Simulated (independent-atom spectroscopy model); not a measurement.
## LiIn: electron-excited X-ray lines

Material: LiIn, density 5.176 g/cm³ (from a cell in the Crystallography Open Database). Calculated thin-foil intensities (RBEB ionisation, xraylib yields and rates) for an ideal detector. Only a fixed set of main lines is modelled (Kα, Kβ; from Sc Lℓ, Lη, Lα, Lβ1-4,6,15, Lγ1-3; from Gd Mα and Mβ, which are rough), and Siegbahn partners within 80 eV are merged at their weighted mean. Lines under 0.5 % are left out.

Conditions: 60 keV beam, spectrum up to 20 keV.

Peaks as energy (keV) (assignment, relative intensity): 2.905 (In Lℓ, 3.7), 3.112 (In Lη, 1.1), 3.286 (In Lα1,2, 100.0), 3.487 (In Lβ1, 38.9), 3.559 (In Lβ3,4, 10.0), 3.608 (In Lβ6, 0.74), 3.714 (In Lβ2,15, 11.0), 3.922 (In Lγ1, 4.4), 4.160 (In Lγ2,3, 1.9).

No peak is listed for Li: its lines are not excited, lie outside the range or fall under the cut.
